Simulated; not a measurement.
Nb2NO2:
```yaml
crystal:
  lattice:
    - [3.11935, 0.00000, 0.00000]
    - [-1.55967, 2.70143, 0.00000]
    - [0.00000, 0.00000, 35.00000]
  atoms:
    - { symbol: O, position: [0.33333, 0.66667, 0.43554] }
    - { symbol: Nb, position: [0.66667, 0.33333, 0.46576] }
    - { symbol: N, position: [0.00000, 0.00000, 0.50000] }
    - { symbol: Nb, position: [0.33333, 0.66667, 0.53424] }
    - { symbol: O, position: [0.66667, 0.33333, 0.56446] }
```
Free-standing layer in the xy plane with vacuum along z and no interaction between images.

Relaxed with r²SCAN+D4. Special points in fractions of this cell's reciprocal vectors: Γ (0.000, 0.000, 0.000); M (0.500, 0.000, 0.000); K (0.333, 0.333, 0.000).

Q: List the band energies nearest the Fermi level at these points for r²SCAN+D4 (plane waves, PAW).

A: In eV from the Fermi level; about four levels below and three above (degenerate sets whole), none deeper than 8.9 eV; points with the same levels are listed once.

```json
[
 {"k": "Γ", "below": "-3.75 -3.75 -1.29 -1.29 -0.19", "above": "1.05 1.05 2.17"},
 {"k": "M", "below": "-5.20 -4.34 -4.08 -1.98", "above": "1.03 1.49 1.77"},
 {"k": "K", "below": "-4.98 -4.98 -4.71 -4.71 -0.02", "above": "0.13 0.13 2.23 2.23 2.23"}
]
```

Space group P-3m1 (M2XT2 MXene (fcc sites)-type). The layer was typed in or built on a layer type; whether it exists free-standing was not checked. Symmetry was held in the r²SCAN+D4 relaxation; its stability against distortions is not shown here. The workflow began spin-polarised and lost its moments. Scalar-relativistic: spin–orbit coupling is off unless named, which matters more the heavier the elements.

Potentials: the later of the program's two PAW sets.
